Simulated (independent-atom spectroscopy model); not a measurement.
Calculated: angle-resolved photoelectron peak ratio of a uniform film on a substrate, with effective attenuation lengths from TPP-2M inelastic mean free paths (nominal band gaps) corrected for elastic scattering by the single-scattering albedo, Dirac-Hartree-Slater cross sections, magic-angle geometry in the dipole approximation. Angles are from the surface normal. Film PbS (7.11 g/cm³) on Si (2.33 g/cm³), photon energy 1486.7 eV, peaks Pb 4d5/2 (film) and Si 2s (substrate).

Attenuation lengths: 1.87 nm for the film peak in the film, 2.23 nm for the substrate peak in the film and 2.75 nm in the substrate.

Problem. The model is R = R∞·[1 − exp(−d/(L_f cos θ))]/exp(−d/(L_s cos θ)), with L_f and L_s the lengths of the film and substrate peaks in the film, and R∞ = 3.336 the ratio of the two bulk signals. How thick is the film?

```
emission angle (°)  film/substrate ratio
                 0                  1.11
                10                  1.13
                20                  1.19
                30                  1.30
                40                  1.50
                45                  1.64
                50                  1.83
                55                  2.10
```

Solution. d = 0.56 nm. At normal emission 1 − exp(−d/L_f) = 0.258 and exp(−d/L_s) = 0.778, which gives R ≈ 1.11.
